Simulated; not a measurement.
HfO$_{2}$:
Space group Pbca (No. 61); a = 5.046 Å, b = 9.983 Å, c = 5.219 Å, α = 90.00°, β = 90.00°, γ = 90.00°

```
atom  site  symmetry       x       y       z
----  ----  --------  ------  ------  ------
Hf      8c         1  0.2542  0.1153  0.0357
O       8c         1  0.4975  0.4768  0.2384
O       8c         1  0.1278  0.2097  0.3751
```

Relaxed at zero pressure with the unnamed program at the PBEsol level (PAW).

Problem. The volume is raised by 6 % and shape and atoms relax at that volume. What pressure results, and how do the axes share the change?

Solution. -12.1 GPa; a 2.1 %, b 2.1 %, c 1.7 %; the energy rises by 26 meV/atom.

Problem. The gap sampled on the k-mesh is 4.23 eV before. And after?

Solution. 4.02 eV.

Problem. Give the new structure.

Solution. 
Space group Pbca (No. 61); a = 5.1543 Å, b = 10.1902 Å, c = 5.3057 Å, α = β = γ = 90.00°

```json
[
 {"atom": "Hf", "site": "8c", "symmetry": "1", "x": "0.2513", "y": "0.1160", "z": "0.0374"},
 {"atom": "O", "site": "8c", "symmetry": "1", "x": "0.4992", "y": "0.4796", "z": "0.2388"},
 {"atom": "O", "site": "8c", "symmetry": "1", "x": "0.1162", "y": "0.2132", "z": "0.3684"}
]
```

The phase is kept; no other phase was compared at this pressure.

The workflow started from a Materials Project entry (that database holds measured and hypothetical structures alike); the Crystallography Open Database files this formula in space group No. 61, but the cells were not matched. It is not the phase usual at ambient conditions (monoclinic, space group No. 14). The PBEsol relaxation kept the symmetry of its start; whether a distortion lowers the energy is not shown. No spin polarisation was allowed. Scalar-relativistic: spin–orbit coupling is off unless named, which matters more the heavier the elements.

Potentials: the earlier of the program's two PAW sets. The files were generated under PBE; for other functionals the program regenerates the frozen cores, and for LDA and PBEsol the local potential too.
